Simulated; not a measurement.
The calculation used an electronic-structure code, DFT PBE, scalar-relativistic, plane waves, PAW, and for the lanthanide a 4f-in-core norm-conserving potential. Each cell gets a short relaxation within its symmetry: 660 eV, a coarse mesh through Γ, smearing of 0.2 eV, at most 16 steps to 0.08 eV/Å and 0.8 GPa. No spin polarisation. Energies are free energies per atom, good to about 0.1 eV/atom between metallic cells, end volumes are rough, and groups of ends are read at 0.1 Å.

Two trial cells of NdPd, not yet relaxed:

A.

```xyz
2
Lattice="0.0000 2.3769 4.0363 2.3758 0.0000 4.0363 2.3758 2.3769 0.0000" Properties=species:S:1:pos:R:3 pbc="T T T"
Nd    2.3758    2.3769    4.0363
Pd    0.0000    0.0000    0.0000
```

B.

```xyz
6
Lattice="-2.6643 2.6643 5.1583 2.6643 -2.6643 5.1583 2.6643 2.6643 -5.1583" Properties=species:S:1:pos:R:3 pbc="T T T"
Nd    0.0000    0.0000    0.0000
Nd    0.0000    2.6643    2.5791
Nd    2.6643    0.0000    2.5791
Pd    0.0000    0.0000    7.4212
Pd    0.0000    0.0000    2.8953
Pd    0.0000    0.0000    5.1583
```

Question: Which is lower as given, and which after relaxing?

Answer: As given, B is lower by 1.50 eV/atom. Relaxed, A is lower by 0.42 eV/atom, so the order turns round. A goes from Fmmm at 22.8 Å³/atom to Fm-3m at 26.3 Å³/atom and gains 2.25 eV/atom. B goes from I4/mmm at 24.4 Å³/atom to I4/mmm at 29.4 Å³/atom and gains 0.33 eV/atom. The closest pair in A goes from Nd–Pd at 2.38 Å to Nd–Pd at 2.97 Å. The closest pair in B goes from Pd–Pd at 2.26 Å to Pd–Pd at 2.62 Å. At the end: counting all near atoms (those within 1.25 times the shortest distance at each site; a slash parts the counts of unlike sites), A has Nd 6, Pd 6 and B has Nd 2/4, Pd 2/6.

The lanthanide is trivalent by construction, without f bands, f moments or other valences.

Timing: of two of the runs behind this (PBE cell relaxation; inputs of 2 to 6 atoms), the shorter needed 62 s of wall time and the longer 83 s, on one thread of Arm Neoverse V1. Launch command: `dft run input.yaml --threads 1 --pin off --max-ram 2816MiB --backend cpu --events-out ev --progress --plain --runs-dir out`. The hosts were shared, and the program was a development build.
